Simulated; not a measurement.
The relaxed structure here is a generated cell of Al: the first start was made by placing the elements on the sites of a structure type, and the end was not matched to a known phase here, so it may be hypothetical. Known forms of Al include space group No. 225.

A relaxed structure of Al. Space group Fd-3m (No. 227), diamond type. Level of theory: PBE (plane waves to 420 eV, PAW, scalar-relativistic).

```xyz
2
Lattice="0.0000 3.0233 3.0233 3.0233 0.0000 3.0233 3.0233 3.0233 0.0000" Properties=species:S:1:pos:R:3 pbc="T T T"
Al     4.5350     4.5350     4.5350
Al     3.0233     3.0233     3.0233
```

For Al, the volume per atom is 27.63 Å³. The band gap is no gap (metallic), the density of states at the Fermi level is about 0.91 states/eV/atom (0.05 eV Fermi–Dirac broadening, 13×13×13 k-mesh) and the shortest distances is Al–Al 2.62 Å. The k-mesh is 13×13×13.

Band energies at high-symmetry points (eV from the Fermi level; labels of this space group; no spin-orbit coupling), from −5 eV up to 1.8 eV:

```csv
point,energies
Γ,–
X,-4.34 -4.34 -0.38 -0.38
U,-4.65 -3.85 -1.75 -0.01
K,-4.65 -3.85 -1.75 -0.01
L,-3.82 1.10 1.10
W,-4.17 -4.17 -1.36 -1.36
```

No spin polarisation in the result.

The run could not lose the symmetry of its start: the end is stationary, and may be a saddle point rather than a minimum.

All atoms sit on sites fixed by symmetry, so only the cell could relax.
